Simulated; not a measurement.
A generated cell, not matched to a known phase here, of PtSe: Fm-3m (No. 225), cF8, rock salt type; a = b = c = 5.2506 Å, α = β = γ = 90.00°; Se 4a (0.000, 0.000, 0.000); Pt 4b (0.500, 0.500, 0.500). These are r2SCAN (plane waves to 500 eV, PAW, scalar-relativistic) values and carry that method's errors. Element references, the lowest calculated here: Pt (Fm-3m), Se (P3₁21).

Total energies (eV/atom, σ → 0; comparable only within this code, potentials and settings):

| phase | E (eV/atom) |
|---|---|
| PtSe (Fm-3m) | -9007.514 |
| Pt (Fm-3m) | -12536.789 |
| Se (P3₁21) | -5478.127 |

### Question
What is the formation energy of this Fm-3m form of PtSe from the elements?

### Answer
E_f = -9007.514 − [1 × (-12536.789) + 1 × (-5478.127)] / 2 = -0.06 eV/atom (-0.1 eV per formula unit).

A lower structure of this composition may exist.

Static energies, no anion corrections, no zero-point energy. Values are rounded to 0.01 eV/atom. The elements were run with the exchange-correlation grid set to level 4, the compound without that setting, so a formation energy this close to zero is uncertain, possibly even in sign. Not shown to be the ambient phase of their composition (a lower form may be missing, and a cell relaxed within its start's symmetry can be a saddle point): PtSe (Fm-3m). Spin-orbit coupling is missing from these energies, which matters for elements this heavy. The compounds carry no spin polarisation.
